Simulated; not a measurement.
Input:

Input:
```yaml
crystal:
  lattice:
    - [4.7692357702, 0.0, 0.0]
    - [0.0, 4.7692357702, 0.0]
    - [0.0, 0.0, 3.2119500286]
  atoms:
    - { symbol: Sn, position: [0.5, 0.5, 0.5] }
    - { symbol: Sn, position: [0.0, 0.0, 0.0] }
    - { symbol: O, position: [0.3062796416, 0.3062796416, 0.0] }
    - { symbol: O, position: [0.6937203584, 0.6937203584, 0.0] }
    - { symbol: O, position: [0.8062796416, 0.1937203584, 0.5] }
    - { symbol: O, position: [0.1937203584, 0.8062796416, 0.5] }
kpoints:
  mp_grid: { grid: [6, 6, 9] }
  band_path:
    path:
      - [[0.0, 0.0, 0.0], [0.0, 0.5, 0.0], [0.5, 0.5, 0.0], [0.0, 0.0, 0.0], [0.0, 0.0, 0.5], [0.0, 0.5, 0.5], [0.5, 0.5, 0.5], [0.0, 0.0, 0.5]]  # Γ-X-M-Γ-Z-R-A-Z
      - [[0.0, 0.5, 0.0], [0.0, 0.5, 0.5]]  # X-R
      - [[0.5, 0.5, 0.0], [0.5, 0.5, 0.5]]  # M-A
      - [VBM, CBM]
    npoints: 12
basis: { xc_grid: 2 }
hamiltonian:
  xc: pbesol
  pseudopotentials: { kind: paw }
scf:
  n_extra_bands: 12
  convergence: { dr2_threshold: 0.0000000001 }
  occupations: { method: fixed }
checkpoint: { write: static.run }
output:
  forces: true
  stress: true
  eigenvalues: true
  cutoff_correction: 700 eV
  dos:
    e_range: [-15.0, 12.0]
    de: 0.05
    nscf_kmesh: { grid: [9, 9, 13] }
    projected: { site_lists: { cell: [O, Sn] } }
```

Output (shortened):

```
Pseudopotential: Sn, paw, valence charge 14
Pseudopotential: O, paw, valence charge 6
Functional definition: PBEsol
Crystal: 6 atoms, lattice volume = 73.058 Å³
Basis set: ecut = 420 eV, 1435 PW (Γ), exchange–correlation on 64×64×48 points (8 copies of the dense FFT grid, shifted against one another)
Bands: 38, of which v1, the nominal top of the filled ones, is band 26 counted from 1 (25 counted from 0)
Symmetry: 16 space group operations
Space group: P42/mnm (ITA 136), of the structure as read, at distance tolerance 4.2e-5 Å
k-points: 50 of 324
SCF iter   1: F=—  HF=-14143.110206 eV  |F-HF|=—  |Δ(HF+E_count)|=         —  Δρ=1.61e-2  dr2=1.51e-1  ethr=1.77e-3  ⟨swp⟩=4.6  Hψ=6854  notcnv=0  defer=498
preconditioner: auto → Resta (q_TF=auto, 2.578 Å⁻¹)
SCF iter   2: F=—  HF=-14143.067883 eV  |F-HF|=—  |Δ(HF+E_count)|=   4.23e-2  Δρ=2.68e-3  dr2=2.36e-3  ethr=2.90e-4  ⟨swp⟩=2.1  Hψ=2836  notcnv=0  defer=500
SCF iter   3: F=—  HF=-14143.067641 eV  |F-HF|=—  |Δ(HF+E_count)|=   2.42e-4  Δρ=1.19e-3  dr2=5.94e-4  ethr=4.54e-6  ⟨swp⟩=2.0  Hψ=2926  notcnv=0  defer=500
SCF iter   4: F=—  HF=-14143.067691 eV  |F-HF|=—  |Δ(HF+E_count)|=   4.97e-5  Δρ=3.18e-4  dr2=6.71e-5  ethr=1.14e-6  ⟨swp⟩=2.0  Hψ=2046  notcnv=0  defer=390
SCF iter   5: F=—  HF=-14143.067662 eV  |F-HF|=—  |Δ(HF+E_count)|=   2.94e-5  Δρ=4.53e-5  dr2=1.67e-6  ethr=1.29e-7  ⟨swp⟩=2.1  Hψ=2852  notcnv=0  defer=356
SCF iter   6: F=—  HF=-14143.067662 eV  |F-HF|=—  |Δ(HF+E_count)|=   6.56e-7  Δρ=5.24e-6  dr2=2.21e-8  ethr=3.21e-9  ⟨swp⟩=2.0  Hψ=2326  notcnv=0  defer=354
SCF iter   7: F=—  HF=-14143.067662 eV  |F-HF|=—  |Δ(HF+E_count)|=   1.95e-8  Δρ=8.92e-7  dr2=6.59e-10  ethr=4.25e-11  ⟨swp⟩=2.5  Hψ=2619  notcnv=0  defer=354
SCF iter   8: F=-14143.067662 eV  HF=-14143.067662 eV  |F-HF|=1.27e-11  |Δ(HF+E_count)|=  5.26e-10  Δρ=1.90e-7  dr2=3.10e-11  ethr=1.00e-12  ⟨swp⟩=11.5  Hψ=11284  notcnv=0
SCF 1 converged in 8 iterations: F = -14143.067662 eV  dr2 = 3.10e-11
NSCF: frozen V_eff on 40 k-points
NSCF: frozen V_eff on 34 k-points
NSCF: frozen V_eff on 5 k-points
NSCF: frozen V_eff on 5 k-points
NSCF: frozen V_eff on 5 k-points
NSCF: frozen V_eff on 5 k-points
NSCF: frozen V_eff on 5 k-points
NSCF: frozen V_eff on 5 k-points
NSCF: frozen V_eff on 124 k-points
NSCF: frozen V_eff on 105 k-points
SCF converged after 8 iterations
Free energy (F): -14143.067662 eV
Harris-Foulkes:  -14143.067662 eV  (|F-HF|=1.27e-11)
Internal energy: -14143.067662 eV  (E = F + TS)
E sigma→0 (E₀):  -14143.067662 eV
Estimated correction to a cutoff of 700 eV: -0.039558 eV
Fermi energy:    9.086751 eV
--- Per-component energies (eV) ---
  E_band       = -136.435702
  E_kinetic    = 1079.347088
  E_local      = -2895.076574  (includes V_loc(G=0)·N_el)
  E_nonlocal   = 139.009302
  E_hartree    = 1495.055646
  E_xc         = -1043.554760
  E_vxc        = -561.540945  (∫ρ·V_xc dr)
  E_paw        = -8763.190024  (= ΣΔE_a)
  E_vpaw       = -888.295835  (= ΣTr[D̂ρ^β])
  E_aug_tail   = 0.009918  (compensation charges beyond the density's cutoff)
  E_ewald      = -4155.379088
  E_core_change = 0.710831  (= ΣΔE_core)
  E_smearing   =  0.000000  (= −TS)
  E_closure    =  0.000000  (closes the sum)
  Σ components = -14143.067662   (vs F -14143.067662, Δ=0.00e0)
  [band-id]    e_kinetic+e_local+e_nonlocal+2·e_hartree+e_vxc+e_vpaw+e_augmentation_tail = -136.435755   (vs E_band -136.435702, Δ=-5.25e-5)
--- Forces (eV/Å), atoms counted from 1 ---
  atom   1  Sn     0.00000000     0.00000000     0.00000000
  atom   2  Sn     0.00000000     0.00000000     0.00000000
  atom   3  O     -0.00027849    -0.00027849     0.00000000
  atom   4  O      0.00027849     0.00027849     0.00000000
  atom   5  O     -0.00027849     0.00027849     0.00000000
  atom   6  O      0.00027849    -0.00027849     0.00000000
  max |Σ_I F_I| component: 0.00e0 eV/Å
--- Stress (GPa, compression-positive) ---
       -0.001355       0.000000       0.000000
        0.000000      -0.001355       0.000000
        0.000000       0.000000       0.001666
  P = ⅓ Tr σ = -0.0003 GPa (-0.003 kbar)
--- Band table (eV; the first three rows and the last of 50) ---
  k-point 0: bands = ["-11.9416", "-11.2018", "-10.9517", "-10.9310", "-10.9310", "-10.8531", "-10.8069", "-10.7236", "-10.6961", "-10.6961", "-9.7089", "-7.8800", "-7.8800", "-6.1537", "0.9304", "5.0270", "5.0270", "5.1383", "5.9991", "7.0576", "7.1246", …
  k-point 1: bands = ["-11.8850", "-11.1347", "-11.0429", "-11.0429", "-10.9302", "-10.8631", "-10.8023", "-10.7240", "-10.7120", "-10.7120", "-9.6426", "-7.6938", "-7.6938", "-6.2433", "0.9214", "5.0308", "5.1397", "5.1397", "6.0804", "6.2002", "7.0307", …
  k-point 2: bands = ["-11.7321", "-11.2914", "-11.2914", "-11.0044", "-10.8713", "-10.8698", "-10.7895", "-10.7444", "-10.7444", "-10.7258", "-9.4189", "-7.2564", "-7.2564", "-6.5239", "0.9323", "4.7786", "4.8573", "5.4313", "5.4313", "6.3187", "6.4579", …
  k-point 49: bands = ["-11.6780", "-11.6780", "-11.2558", "-11.2558", "-10.8014", "-10.8014", "-10.7412", "-10.7412", "-10.7100", "-10.7100", "-7.8400", "-7.8400", "-6.5741", "-6.5741", "1.1540", "1.1540", "4.1559", "4.1559", "6.4560", "6.4560", "6.6349", …
```

Cost: about 27 core-seconds (a rough figure) on shared cores.

Space group P4_2/mnm (rutile). The cell was relaxed with PBEsol under the symmetry of its start. Spin–orbit coupling is left out wherever it is not named.

Potentials: the later of the program's two PAW sets.

The program is a plane-wave DFT code.
